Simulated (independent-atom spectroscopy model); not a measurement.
**Electron backscattering and penetration of Zr₂Fe**

Material: Zr₂Fe, density 6.938 g/cm³ (from a cell in the Crystallography Open Database). Simulated by single-scattering Monte Carlo in a thick homogeneous target (6000 tracks per energy, so values carry statistical noise): Dirac partial-wave elastic cross sections of free atoms and continuous slowing down by the Joy-Luo formula, without straggling or secondary electrons. Tracks are followed down to 3 % of the beam energy or 100 eV, whichever is larger.

Beam tilt 0° from the normal.

| beam (keV) | backscatter coefficient | mean exit energy / beam energy | depth holding 99 % of tracks (nm) | median deposition depth (nm) | radius holding 90 % of exits (nm) |
| --- | --- | --- | --- | --- | --- |
| 2 | 0.34 | 0.71 | 39 | 12 | 18 |
| 3 | 0.33 | 0.70 | 70 | 21 | 35 |
| 10 | 0.34 | 0.70 | 430 | 130 | 230 |

Run: 0.44 s of CPU time on 1 thread of Intel(R) Xeon(R) Processor @ 2.60GHz (shared host), peak memory 0.87 GiB.
